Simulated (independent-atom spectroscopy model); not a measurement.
# Simulated characterisation of SrPb

Density 6.865 g/cm³ (from a cell in the Crystallography Open Database); formula mass 295 g/mol; mass fractions Sr 29.7 %, Pb 70.3 %.

**Core-loss edges.** Calculated core-loss signals from Born partial cross sections, each subshell integrated from its own tabulated edge; fine structure, white lines and giant resonances are missing. Listed are K, p, d and f edges from 35 to 3200 eV; where a pair is split by more than 0.35 of the window only the lower edge is given, and overlap of windows is ignored.

Conditions: 100 keV beam, collection semi-angle 50 mrad, window 100 eV.

```
edge (eV)  assignment  relative intensity  cross section (b)
       83     Pb O2,3                88.2              82500
      134     Sr M4,5               100.0              93500
      137     Pb N6,7                28.3              26400
      270     Sr M2,3                11.5              10700
      412     Pb N4,5                 4.4               4080
      644       Pb N3                 1.1               1060
     1940       Sr L3                0.35                327
     2484       Pb M5                0.29                267
     3066       Pb M3               0.061               56.9
```

**Photoelectron survey.** Simulated without chemical shifts from Dirac-Slater cross sections, dipole angular factors and TPP-2M paths; analyser transmission is flat. The TPP-2M gap parameter is set to 0, which shortens the paths if the solid is an insulator. Listed are full shells bound by more than 14 eV, with kinetic energy above 150 eV and area above 1 % of the strongest (a doublet is listed only if both partners pass the cuts on binding and kinetic energy, and then whole if its stronger partner passes 1 %); Auger lines and the 2s levels of N, O and F are left out, and shallow levels are bands in real solids.

Conditions: photon energy 1486.7 eV, 54.7° between source and analyser.

```
binding energy (eV)  assignment  relative intensity
               18.1    Pb 5d5/2                13.3
               20.1    Sr 4p3/2                 4.3
               20.7    Pb 5d3/2                 9.4
               21.6    Sr 4p1/2                 2.2
               38.9       Sr 4s                 2.4
               83.3    Pb 5p3/2                10.9
              106.4    Pb 5p1/2                 4.2
              134.2    Sr 3d5/2                23.5
              136.0    Sr 3d3/2                16.2
              136.9    Pb 4f7/2               100.0
              141.7    Pb 4f5/2                78.4
              147.0       Pb 5s                 4.3
              270.0    Sr 3p3/2                32.1
              280.3    Sr 3p1/2                16.4
              358.7       Sr 3s                13.1
              412.2    Pb 4d5/2                87.0
              434.3    Pb 4d3/2                58.2
              643.5    Pb 4p3/2                35.7
              761.9    Pb 4p1/2                10.6
              891.8       Pb 4s                 8.6
```

**Photon attenuation.** Mixture-rule values, computed from tabulated elemental coefficients (Elam et al. 2002): photoabsorption, coherent and incoherent scattering.

| hν (keV) | μ/ρ (cm²/g) | half-value layer (mm) | photo (%) | coherent (%) | incoherent (%) |
| --- | --- | --- | --- | --- | --- |
| 5 | 634.0 | 0.00159 | 98.9 | 1.1 | 0.0 |
| 8.048 | 191.9 | 0.00526 | 97.4 | 2.6 | 0.0 |
| 18.3 | 99.74 | 0.0101 | 97.8 | 2.1 | 0.1 |
| 20 | 79.68 | 0.0127 | 97.5 | 2.4 | 0.1 |
| 79 | 2.210 | 0.457 | 83.9 | 11.3 | 4.8 |
| 100 | 4.148 | 0.243 | 93.4 | 4.1 | 2.5 |
| 122.1 | 2.516 | 0.401 | 91.2 | 4.8 | 4.1 |
| 150 | 1.516 | 0.666 | 88.0 | 5.5 | 6.5 |
| 200 | 0.7626 | 1.32 | 81.3 | 6.5 | 12.3 |
| 690 | 0.09438 | 10.7 | 30.4 | 5.1 | 64.5 |

**Electron-excited X-ray lines.** Simulated for a thin foil from relativistic binary-encounter-Bethe cross sections with tabulated yields, Coster-Kronig feeding and branching; no absorption or detector response. Only a fixed set of main lines is modelled (Kα, Kβ; from Sc Lℓ, Lη, Lα, Lβ1-4,6,15, Lγ1-3; from Gd Mα and Mβ, which are rough), and Siegbahn partners within 80 eV are merged at their weighted mean. Lines under 0.5 % are left out.

Conditions: 200 keV beam, spectrum up to 20 keV.

Peaks as energy (keV) (assignment, relative intensity): 1.582 (Sr Lℓ, 2.6), 1.649 (Sr Lη, 0.95), 1.806 (Sr Lα1,2, 64.2), 1.872 (Sr Lβ1, 27.6), 1.943 (Sr Lβ3,4, 3.8), 2.347 (Pb Mα1,2, 100.0), 2.444 (Pb Mβ, 51.7), 9.184 (Pb Lℓ, 3.2), 10.450 (Pb Lα2, 6.3), 10.551 (Pb Lα1, 55.1), 11.349 (Pb Lη, 0.58), 12.142 (Pb Lβ6, 0.80), 12.307 (Pb Lβ4, 2.7), 12.614 (Pb Lβ1, 21.2), 12.620 (Pb Lβ2,15, 11.8), 12.794 (Pb Lβ3, 3.0), 14.142 (Sr Kα1,2, 37.6), 14.765 (Pb Lγ1, 4.3), 15.097 (Pb Lγ2, 0.71), 15.216 (Pb Lγ3, 0.84), 15.832 (Sr Kβ1,3, 5.9), 16.085 (Sr Kβ2, 0.76).
